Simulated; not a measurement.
Relaxed MoP (WC type, space group P-6m2):

```
MoP
1.0
    6.48160     0.00000     0.00000
   -1.62040     2.80662     0.00000
    0.00000     0.00000     3.19537
Mo P
2 2
Direct
  0.00000   0.00000   0.00000
  0.50000   0.00000   0.00000
  0.33333   0.33333   0.50000
  0.83333   0.33333   0.50000
```

A phonon eigenvector at M = (0.5, 0.0, 0.0) is frozen into this cell: atom i moves by Q times the vector below, so Q is the largest atomic displacement, in Å. The cell is held. (q is in reciprocal vectors of the primitive cell; the cell shown is doubled to hold the pattern.)

| atom | x | y | z |
|---|---|---|---|
| Mo1 | 0.035 | 0.020 | 0.000 |
| Mo2 | -0.035 | -0.020 | 0.000 |
| P3 | -0.866 | -0.500 | 0.000 |
| P4 | 0.866 | 0.500 | 0.000 |

Calculation: PBE (plane waves to 420 eV, PAW, scalar-relativistic). k mesh 8×16×15 (Γ-centred), Fermi-Dirac smearing 0.05 eV. Energies are smeared free energies. With partly filled bands, energies and forces of such displacements shift with the k mesh and the smearing. MoP is run without spin polarisation. MoP was relaxed with its symmetry unable to fall. ΔE is measured from the undisplaced structure. The last digit holds for this mesh only.

| Q (Å) | ΔE (meV/cell) |
|---|---|
| -0.180 | 686.1 |
| -0.150 | 476.5 |
| -0.120 | withheld |
| -0.090 | 171.4 |
| -0.060 | 76.1 |
| -0.030 | 19.0 |
| 0.000 | 0.0 |
| 0.030 | 19.0 |
| 0.060 | 76.1 |
| 0.090 | 171.4 |
| 0.120 | withheld |
| 0.150 | 476.5 |
| 0.180 | 686.1 |

### Question
Fit an even polynomial form (powers 2, 4) to the given rows and predict ΔE at Q = -0.120.

### Answer
Least squares on the 11 given rows: ΔE = (21160)·Q² + (403.4)·Q⁴, in meV/cell with Q in Å; root-mean-square residual 0.10 meV/cell. At -0.120 the fit gives 304.8 meV/cell; the calculation gives 304.9 meV/cell, so the interpolation is off by -0.1 (-0.0 %). The quadratic term alone would give 304.7 meV/cell.

(For displaced atoms, the force is minus the slope of the energy, and its curvature is a force constant, which sets phonon frequencies.)
